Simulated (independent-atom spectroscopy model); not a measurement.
Model calculation of the specular X-ray reflectivity by Parratt recursion with Névot-Croce roughness and Henke factors; no beam divergence or background; θ is the grazing angle of incidence, not 2θ. Photon energy 8047.8 eV (λ = 1.5406 Å).

Question: A film of LiF lies on Si (density 2.33 g/cm³, roughness 0.11 nm). What thickness, density and surface roughness give this curve?

(θ (°), log₁₀ R): (0.100, 0.00), (0.150, 0.00), (0.200, -0.01), (0.250, -0.77), (0.300, -1.41), (0.350, -1.81), (0.400, -2.08), (0.450, -2.31), (0.500, -2.56), (0.550, -2.79), (0.600, -2.97), (0.650, -3.11), (0.700, -3.25), (0.750, -3.41), (0.800, -3.58), (0.850, -3.73), (0.900, -3.83), (0.950, -3.93), (1.000, -4.05), (1.050, -4.21), (1.100, -4.35), (1.150, -4.45), (1.200, -4.52), (1.250, -4.61), (1.300, -4.75), (1.350, -4.90), (1.400, -5.02), (1.450, -5.09), (1.500, -5.15), (1.550, -5.26), (1.600, -5.42), (1.650, -5.57), (1.700, -5.65), (1.750, -5.69), (1.800, -5.76), (1.850, -5.90), (1.900, -6.09), (1.950, -6.23), (2.000, -6.26), (2.050, -6.28), (2.100, -6.38), (2.150, -6.58), (2.200, -6.81), (2.250, -6.88), (2.300, -6.84), (2.350, -6.87), (2.400, -7.04), (2.450, -7.34), (2.500, -7.58), (2.550, -7.50), (2.600, -7.40), (2.650, -7.48), (2.700, -7.76), (2.750, -8.26), (2.800, -8.33), (2.850, -8.02), (2.900, -7.94), (2.950, -8.12), (3.000, -8.62)

Answer: The curve was made with thickness 15.8 nm, density 2.59 g/cm³ and roughness 0.6 nm. In a fit the fringe spacing fixes the thickness, the fringe contrast, and the critical angle where the film's is the higher one, the density, and the decay at high angle the roughness. Three successive clear minima on this grid, from 2.25° to 2.8°, give λ/(2Δsin θ) ≈ 16 nm without a refraction correction.
